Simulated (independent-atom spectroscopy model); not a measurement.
Model calculation of the specular X-ray reflectivity by Parratt recursion with Névot-Croce roughness and Henke factors; no beam divergence or background; θ is the grazing angle of incidence, not 2θ. Photon energy 17479.3 eV (λ = 0.7093 Å).

Question: A film of Sn lies on SiC (density 3.21 g/cm³, roughness 0.82 nm). What thickness, density and surface roughness give this curve?

(θ (°), log₁₀ R): (0.080, -0.01), (0.110, -0.02), (0.140, -0.07), (0.170, -0.32), (0.200, -1.68), (0.230, -1.36), (0.260, -1.65), (0.290, -2.53), (0.320, -2.27), (0.350, -2.26), (0.380, -2.75), (0.410, -3.14), (0.440, -2.87), (0.470, -2.97), (0.500, -3.43), (0.530, -3.58), (0.560, -3.42), (0.590, -3.55), (0.620, -3.92), (0.650, -4.00), (0.680, -3.91), (0.710, -4.05), (0.740, -4.32), (0.770, -4.40), (0.800, -4.37), (0.830, -4.49), (0.860, -4.71), (0.890, -4.79), (0.920, -4.80), (0.950, -4.92), (0.980, -5.08), (1.010, -5.17), (1.040, -5.22), (1.070, -5.32), (1.100, -5.46), (1.130, -5.55), (1.160, -5.63), (1.190, -5.73), (1.220, -5.85), (1.250, -5.94)

Answer: The curve was made with thickness 16.6 nm, density 7.06 g/cm³ and roughness 0.43 nm. In a fit the fringe spacing fixes the thickness, the fringe contrast, and the critical angle where the film's is the higher one, the density, and the decay at high angle the roughness. Three successive clear minima on this grid, from 0.53° to 0.77°, give λ/(2Δsin θ) ≈ 17 nm without a refraction correction.
